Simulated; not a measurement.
Relaxed-ion elastic tensor of Li (9R (Sm type), R-3m) in GPa (Voigt order), PBEsol in a plane-wave PAW code; density 0.57 g/cm³, 20.22 Å³ per atom.

```csv
,1,2,3,4,5,6
1,21.6,12.6,6.5,1.4,0.0,0.0
2,12.6,21.6,6.5,-1.4,0.0,0.0
3,6.5,6.5,28.2,0.0,0.0,0.0
4,1.4,-1.4,0.0,4.9,0.0,0.0
5,0.0,0.0,0.0,0.0,4.9,1.4
6,0.0,0.0,0.0,0.0,1.4,4.5
```

Problem. Is the crystal mechanically stable?

Solution. Yes: the smallest eigenvalue of C is 3.2 GPa.

Problem. Work out the Voigt, Reuss and Hill averages.

Solution. K_V = 13.6, K_R = 13.6, K_H = 13.6; G_V = 5.9, G_R = 4.8, G_H = 5.4 GPa.

Problem. Give Young's modulus, Poisson's ratio, Pugh's ratio and the universal anisotropy index.

Solution. E = 9KG/(3K + G) = 14.2 GPa; ν = 0.33; K/G = 2.53 (ductile by the Pugh limit of 1.75); A_U = 5G_V/G_R + K_V/K_R − 6 = 1.12.

Problem. Estimate the sound speeds and the Debye temperature.

Solution. v_l = √((K + 4G/3)/ρ) = 6040 m/s, v_t = √(G/ρ) = 3070 m/s, mean 3440 m/s; Θ = (h/k)(3n/4πV)^(1/3) v_m = 376 K.

Problem. Solve the Christoffel equation for the three sound speeds along x, y, z.

Solution. Eigenvalues of C_ijkl n_j n_l equal ρv². In km/s, slowest first: x 2.38, 3.29, 6.16; y 2.82, 2.88, 6.18; z 2.92, 2.92, 7.04.

Problem. How much does each axis shrink under pressure?

Solution. Linear compressibilities β_i = Σ_j S_ij (j = 1 to 3): x 25, y 25, z 24 per TPa.

The workflow started from a Materials Project entry (that database holds measured and hypothetical structures alike); the Crystallography Open Database files this formula in space group No. 166, but the cells were not matched. It is not the phase usual at ambient conditions (space group No. 229). The PBEsol relaxation kept the symmetry of its start; whether a distortion lowers the energy is not shown. As this level gives no gap, shear constants depend on the k-mesh and smearing (Fermi–Dirac, 0.1 eV here).

Potentials: the earlier of the program's two PAW sets. The files were generated under PBE; for other functionals the program regenerates the frozen cores, and for LDA and PBEsol the local potential too.
